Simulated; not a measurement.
Task: Each is relaxed and computed with an electronic-structure code at the PBEsol level (PAW). Which is the only metal?
A) TaAs, CsCl type
B) CaO, CsCl type
C) BAs, P6_422 (B on 3c, As on 3d)
D) GaAs, P4_2/mnm (Ga on 4g, As on 4f)

Result: A, TaAs, CsCl type. TaAs: metal; GaAs: gap 0.48 eV; BAs: gap 0.31 eV (indirect); CaO: gap 2.69 eV (indirect). Constructed cells (a structure type filled with these elements, in neither database checked): TaAs, CsCl type. Typed or built starts, not in the databases checked: GaAs, P4_2/mnm (Ga on 4g, As on 4f); BAs, P6_422 (B on 3c, As on 3d). Not the usual ambient phase: TaAs, CsCl type; GaAs, P4_2/mnm (Ga on 4g, As on 4f); BAs, P6_422 (B on 3c, As on 3d); CaO, CsCl type. Unstable at this level: CaO, CsCl type. All cells were relaxed under the symmetry of their starts (and spin orders); stability against distortions was not tested throughout. Rows with no word on spin ran without spin polarisation. Scalar-relativistic: spin–orbit coupling is off unless named, which matters more the heavier the elements.

Potentials: the earlier of the program's two PAW sets. The files were generated under PBE; for other functionals the program regenerates the frozen cores, and for LDA and PBEsol the local potential too.
